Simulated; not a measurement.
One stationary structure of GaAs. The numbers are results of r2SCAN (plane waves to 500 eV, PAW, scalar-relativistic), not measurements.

```cif
data_As2Ga2
_chemical_formula_sum 'Ga2 As2'
_space_group_name_H-M_alt 'P 1'
_space_group_IT_number 1
_cell_length_a 3.60987
_cell_length_b 3.60987
_cell_length_c 6.38880
_cell_angle_alpha 90.000
_cell_angle_beta 90.000
_cell_angle_gamma 90.000
loop_
_space_group_symop_operation_xyz
  'x, y, z'
loop_
_atom_site_label
_atom_site_type_symbol
_atom_site_fract_x
_atom_site_fract_y
_atom_site_fract_z
_atom_site_occupancy
Ga1 Ga 0.50000 0.50000 0.19684 1
Ga2 Ga 0.50000 0.50000 0.80316 1
As1 As 0.00000 0.00000 0.31202 1
As2 As 0.00000 0.00000 0.68798 1
```

Determine the symmetry and give the standard cell with its independent sites.

Space group P4/mmm (No. 123); a = b = 3.610 Å, c = 6.389 Å, α = β = γ = 90.00°

```json
[
 {"atom": "Ga", "site": "2h", "symmetry": "4mm", "x": "0.5000", "y": "0.5000", "z": "0.1968"},
 {"atom": "As", "site": "2g", "symmetry": "4mm", "x": "0.0000", "y": "0.0000", "z": "0.3120"}
]
```

Give the shortest distances between elements (the closest pairs, up to four, under 3.6 Å).

As–As 2.40 Å; Ga–Ga 2.52 Å; As–Ga 2.66 Å.

Volume per atom: 20.81 Å³
Density: 5.77 g/cm³
Band gap: no gap (metallic)
Density of states at the Fermi level: about 0.28 states/eV/atom (0.05 eV Fermi–Dirac broadening, 13×13×8 k-mesh)

No spin polarisation in the result.

The run could not lose the symmetry of its start.

It was reached from a disturbed copy of a P4/mmm (No. 123) cell, against which it lies -0.11 eV/atom.

The first start was generated by placing the elements on the sites of a structure type. Materials Project lists a structure of GaAs in the same space group, P4/mmm (No. 123); the sites were not compared with it, nor with measured phases. Known forms of GaAs include space group No. 216.
